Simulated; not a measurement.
Question: TiO2 in space group P2_1/c (No. 14; Ti on 4e, O on 4e, O on 4e) is relaxed with plane-wave PAW r²SCAN. What lattice parameters of the conventional cell result?

Answer: a = 4.804 Å, b = 4.866 Å, c = 5.041 Å, β = 99.9°.

Question: Give the free coordinates with the occupied sites.

Answer: In one choice of origin and axes:

| atom | site | symmetry | x | y | z |
|---|---|---|---|---|---|
| Ti | 4e | 1 | 0.2770 | 0.0545 | 0.2145 |
| O | 4e | 1 | 0.5537 | 0.2580 | 0.0366 |
| O | 4e | 1 | 0.0635 | 0.3223 | 0.3522 |

Question: Is it a metal or does it have a gap at this level?

Answer: A gap of 2.70 eV, indirect.

The workflow started from a Materials Project entry (that database holds measured and hypothetical structures alike); the Crystallography Open Database files this formula in space group No. 14, but the cells were not matched. It is not the phase usual at ambient conditions (space group No. 61, 136, 141). The cell was relaxed with r²SCAN under the symmetry of its start; whether a distortion lowers the energy is not shown. The run is not spin-polarised.

Potentials: the later of the program's two PAW sets.
